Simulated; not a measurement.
The relaxed structure here is a generated cell of Pd: the first start was made by placing the elements on the sites of a structure type, and the end was not matched to a known phase here, so it may be hypothetical. Known forms of Pd include space group No. 225.

A relaxed structure of Pd. Method: PBEsol (plane waves to 420 eV, PAW, scalar-relativistic).

```
CELL_PARAMETERS angstrom
      2.72246     0.00000     0.00000
     -1.36123     2.35772     0.00000
      0.00000     0.00000     4.55612
ATOMIC_POSITIONS crystal
  Pd 0.33333 0.66667 0.25000
  Pd 0.66667 0.33333 0.75000
```

Problem. Find the space group and the Wyckoff positions (tolerance 0.01 Å).

Solution. Space group P6₃/mmc (No. 194); a = b = 2.7225 Å, c = 4.5561 Å, α = β = 90.00°, γ = 120.00°

```json
[
 {"atom": "Pd", "site": "2c", "symmetry": "-6m2", "x": "0.3333", "y": "0.6667", "z": "0.2500"}
]
```

This is the hcp (Mg type).

Problem. Give the shortest distances between elements (the closest pairs, up to four, under 3.6 Å).

Solution. Pd–Pd 2.72 Å.

| Quantity | Value |
|---|---|
| Volume per atom | 14.62 Å³ |
| Density | 12.09 g/cm³ |
| Band gap | no gap (metallic) |
| Density of states at the Fermi level | about 2.6 states/eV/atom (0.05 eV Fermi–Dirac broadening, 20×20×10 k-mesh) |

No spin polarisation in the result. A magnetic state may lie lower.

The run could not lose the symmetry of its start; a randomly shaken copy of 4 atoms returns to this structure.

All atoms sit on sites fixed by symmetry, so only the cell could relax.
